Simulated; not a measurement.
Crystals of one structure type (fluorite) and one family of elements, relaxed and computed with PBE in a plane-wave PAW code.

| crystal | V (Å³/atom) | B₀ by P(V) fit (GPa) |
|---|---|---|
| GeS2 | 20.05 | 56.9 |
| SnS2 | 22.82 | ? |
| GeSe2 | 23.98 | 50.4 |
| SnSe2 | 27.20 | 47.2 |

Question: Fit a straight line to ln B₀ against ln V and predict the withheld value.

Answer: Least squares on the 3 shown rows: ln B₀ = -0.62 × ln V + (5.897), with a scatter of 1 %. For SnS2 this gives 52.3. The run itself gave 60.7, outside the scatter: the line misses something about this case.

Constructed cells (a structure type filled with these elements, in neither database checked): GeS2, fluorite; SnS2, fluorite; GeSe2, fluorite; SnSe2, fluorite. Fluorite is not the usual ambient phase of any of the four. All cells were relaxed under the symmetry of their starts (and spin orders); stability against distortions was not tested throughout. Spin–orbit coupling is left out wherever it is not named.

Potentials: the later of the program's two PAW sets.
